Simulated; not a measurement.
NbB:
Space group Pm-3m (No. 221); a = b = c = 2.855 Å, α = β = γ = 90.00°

```tsv
atom	site	symmetry	x	y	z
Nb	1a	m-3m	0.0000	0.0000	0.0000
B	1b	m-3m	0.5000	0.5000	0.5000
```

Relaxed with PBEsol.

Q: Decompose the optical modes at the zone centre into irreducible representations, and say which are infrared and Raman allowed.

A: Point group m-3m: Γ_opt = T1u. Infrared: T1u. Raman: none.

Q: Assign frequencies (DFPT, the unnamed program at the PBEsol level (PAW)).

A: T1u 420 cm⁻¹.

A made-up cell: these elements were put on the sites of a structure type; neither database checked (COD, Materials Project) lists it. COD files the formula under space group No. 63. Its standing as an ambient phase is unchecked. The PBEsol relaxation kept the symmetry of its start. At this level the phase is mechanically unstable. No spin polarisation was allowed. As this level gives no gap, phonon frequencies hold no LO–TO term and depend on the k-mesh and smearing (Fermi–Dirac, 0.1 eV here).

Potentials: the earlier of the program's two PAW sets. The files were generated under PBE; for other functionals the program regenerates the frozen cores, and for LDA and PBEsol the local potential too.
